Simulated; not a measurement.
AcTe, relaxed from a CuPt-type start to space group Fm-3m (read at 0.02 Å)

Method: PBEsol, scalar-relativistic; no spin polarisation; PAW, 600 eV, Γ-centred 8×8×8 mesh, 0.05 eV Gaussian smearing; PAW files: the program's generated set soft_2.

```xyz
2
Lattice="2.3348 1.3480 3.8079 -2.3348 1.3480 3.8079 0.0000 -2.6960 3.8079" Properties=species:S:1:pos:R:3 pbc="T T T"
Ac    0.0000    0.0000    5.7119
Te    0.0000    0.0000    0.0000
```

This is a trial structure made by placing the elements on a prototype's sites, so it needn't be the stable form.

Question: Which orbitals carry the states at the Fermi level, and how many states are there?

Answer: Within 0.1 eV of it: Ac 6d 74 %, Ac 5f 16 % (shares among the projected shells). The density of states at the Fermi level is about 1.3 states/eV per cell, averaged over 0.3 eV.

Density of states (tetrahedra, averaged over 0.5 eV; states/eV per cell of 2 atoms; energy in eV from the Fermi level; projections on Löwdin-orthogonalised atomic orbitals, summed over sites):

```
    E  total  Ac 6d  Ac 5f  Te 5p  Ac 7s  Te 5s
-5.60   0.10   0.03   0.00   0.05   0.02   0.00
-5.10   1.18   0.26   0.03   0.65   0.19   0.01
-4.60   1.72   0.31   0.08   1.02   0.24   0.01
-4.10   2.00   0.53   0.06   1.28   0.08   0.01
-3.60   4.77   1.10   0.15   3.29   0.02   0.02
-3.10   2.14   0.35   0.18   1.53   0.00   0.00
-2.60   0.09   0.01   0.01   0.07   0.00   0.00
-2.10   0.00   0.00   0.00   0.00   0.00   0.00
-1.60   0.10   0.09   0.00   0.00   0.00   0.00
-1.10   0.42   0.35   0.03   0.03   0.00   0.00
-0.60   0.73   0.57   0.08   0.05   0.01   0.00
-0.10   1.18   0.86   0.17   0.08   0.03   0.01
 0.40   1.40   0.96   0.24   0.08   0.04   0.01
 0.90   1.48   0.94   0.26   0.05   0.09   0.04
 1.40   2.23   1.42   0.40   0.09   0.14   0.06
 1.90   2.98   1.66   0.62   0.13   0.29   0.08
 2.40   3.78   1.91   0.92   0.21   0.41   0.08
 2.90   3.91   1.82   1.26   0.26   0.22   0.06
 3.40   3.11   1.00   1.49   0.14   0.15   0.04
 3.90   6.00   0.98   4.28   0.12   0.22   0.05
```

The calculation's cell holds 37 valence electrons, an odd number. Without magnetic order each band takes two, so one stays part-filled and the crystal must be a metal. A formal count (Ac³⁺, Te²⁻) leaves 1 electron a formula unit beyond the anions' closed shells. It goes into the bands above the anion p states, which fits the metal found.

Spin–orbit coupling, which matters for such heavy elements, is left out. Spin polarisation wasn't tried.

Timing: a run of the PBEsol single point behind this (2 atoms in its input) needed 15 s (wall time) on 4 threads (processor not recorded). The command was `dft run input.yaml --threads 4 --pin off --max-ram 4096MiB --backend cpu --events-out ev --progress --plain --runs-dir out`. The program was a development build.
